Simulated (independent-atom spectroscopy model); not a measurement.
Calculated thin-foil intensities (RBEB ionisation, xraylib yields and rates) for an ideal detector. Only a fixed set of main lines is modelled (Kα, Kβ; from Sc Lℓ, Lη, Lα, Lβ1-4,6,15, Lγ1-3; from Gd Mα and Mβ, which are rough), and Siegbahn partners within 80 eV are merged at their weighted mean. Lines under 0.5 % are left out. Conditions: 100 keV beam, spectrum up to 10 keV.

**Question.** Which composition gives this spectrum?

| energy (keV) | relative intensity |
| --- | --- |
| 1.522 | 100.0 |
| 1.570 | 25.8 |
| 2.634 | 1.3 |
| 2.984 | 35.6 |
| 3.151 | 13.5 |
| 3.223 | 3.3 |
| 3.348 | 3.3 |
| 3.520 | 1.3 |
| 3.747 | 0.59 |
| 6.545 | 2.3 |
| 7.411 | 52.8 |
| 7.580 | 0.58 |
| 8.313 | 4.2 |
| 8.402 | 21.8 |
| 8.456 | 0.55 |
| 8.537 | 5.6 |
| 8.757 | 9.0 |
| 9.780 | 3.9 |

In this model the signal per atom, relative to the largest, is 1.00 for the peak at 1.522, 0.593 for the peak at 2.984.

A. Yb₂Ag₇
B. YbAg
C. Yb₅Ag₃
D. YbAg₂

**Answer.** C. Assignments: 1.522 Yb Mα1,2, 1.570 Yb Mβ, 2.634 Ag Lℓ, 2.984 Ag Lα1,2, 3.151 Ag Lβ1, 3.223 Ag Lβ3,4, 3.348 Ag Lβ2,15, 3.520 Ag Lγ1, 3.747 Ag Lγ2,3, 6.545 Yb Lℓ, 7.411 Yb Lα1,2, 7.580 Yb Lη, 8.313 Yb Lβ4, 8.402 Yb Lβ1, 8.456 Yb Lβ6, 8.537 Yb Lβ3, 8.757 Yb Lβ2,15, 9.780 Yb Lγ1. Intensity over signal per atom gives Yb 100.0/1.00 ≈ 100, Ag 35.6/0.593 ≈ 60, in the ratio 5 : 3.
